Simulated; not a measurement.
Question: NbN in space group P-6m2 (No. 187; Nb on 1a, N on 1f) is relaxed with the unnamed program at the r²SCAN level (PAW). What lattice parameters of the conventional cell result?

Answer: a = 2.953 Å, c = 2.876 Å.

Question: Is it a metal or does it have a gap at this level?

Answer: No gap at this level.

A made-up cell: these elements were put on the sites of a structure type; the Crystallography Open Database files this formula in space group No. 187, but the cells were not matched. It is not the phase usual at ambient conditions (space group No. 225). The cell was relaxed with r²SCAN under the symmetry of its start; its stability against distortions is not shown here. No spin polarisation was allowed. Scalar-relativistic: spin–orbit coupling is off unless named, which matters more the heavier the elements.

Potentials: the later of the program's two PAW sets.
